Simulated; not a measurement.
Mg2Ge:
```cif
data_GeMg2
_chemical_formula_sum 'Mg2 Ge1'
_space_group_name_H-M_alt 'P 1'
_space_group_IT_number 1
_cell_length_a 4.54029
_cell_length_b 4.54029
_cell_length_c 4.54029
_cell_angle_alpha 60.000
_cell_angle_beta 60.000
_cell_angle_gamma 60.000
loop_
_space_group_symop_operation_xyz
  'x, y, z'
loop_
_atom_site_label
_atom_site_type_symbol
_atom_site_fract_x
_atom_site_fract_y
_atom_site_fract_z
_atom_site_occupancy
Mg1 Mg 0.75000 0.75000 0.75000 1
Mg2 Mg 0.25000 0.25000 0.25000 1
Ge1 Ge 0.00000 0.00000 0.00000 1
```

Relaxed with PBE.

Q: Decompose the optical modes at the zone centre into irreducible representations, and say which are infrared and Raman allowed.

A: Point group m-3m: Γ_opt = T1u + T2g. Infrared: T1u. Raman: T2g.

Q: Assign frequencies (DFPT, plane-wave PAW PBE; without the LO–TO term).

A: T1u 208, T2g 249 cm⁻¹.

Space group Fm-3m (anti-fluorite). The PBE relaxation kept the symmetry of its start; of distortions, only those at the zone centre were tested.

Potentials: the later of the program's two PAW sets.
